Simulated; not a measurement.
A starting guess for Re2B:

```yaml
crystal:
  lattice:
    - [4.07364, 0.00000, 0.00000]
    - [-2.03682, 3.52787, 0.00000]
    - [0.00000, 0.00000, 4.99133]
  atoms:
    - { symbol: B, position: [0.33333, 0.66667, 0.25000] }
    - { symbol: B, position: [0.66667, 0.33333, 0.75000] }
    - { symbol: Re, position: [0.00000, 0.00000, 0.00000] }
    - { symbol: Re, position: [0.00000, 0.00000, 0.50000] }
    - { symbol: Re, position: [0.33333, 0.66667, 0.75000] }
    - { symbol: Re, position: [0.66667, 0.33333, 0.25000] }
```

Question: What pressure does plane-wave PAW r²SCAN find here?

Answer: 4.5 GPa.

Question: Cell and atoms are relaxed under the start's symmetry. What changes?

Answer: The volume grows by 1.5 % and the energy changes by -8 meV/atom; space group P6_3/mmc. Structure at the end of this first relaxation, on a coarse k-mesh:
```yaml
crystal:
  lattice:
    - [4.15612, 0.00000, 0.00000]
    - [-2.07806, 3.59930, 0.00000]
    - [0.00000, 0.00000, 4.86662]
  atoms:
    - { symbol: B, position: [0.33333, 0.66667, 0.25000] }
    - { symbol: B, position: [0.66667, 0.33333, 0.75000] }
    - { symbol: Re, position: [0.00000, 0.00000, 0.00000] }
    - { symbol: Re, position: [0.00000, 0.00000, 0.50000] }
    - { symbol: Re, position: [0.33333, 0.66667, 0.75000] }
    - { symbol: Re, position: [0.66667, 0.33333, 0.25000] }
```

A made-up cell: these elements were put on the sites of a structure type; neither database checked (COD, Materials Project) lists it. Whether it is the stable phase at ambient conditions was not checked. Symmetry was held in the r²SCAN relaxation; whether a distortion lowers the energy is not shown. No spin polarisation was allowed. Scalar-relativistic: spin–orbit coupling is off unless named, which matters more the heavier the elements.

Potentials: the earlier of the program's two PAW sets. The files were generated under PBE; for other functionals the program regenerates the frozen cores, and for LDA and PBEsol the local potential too.
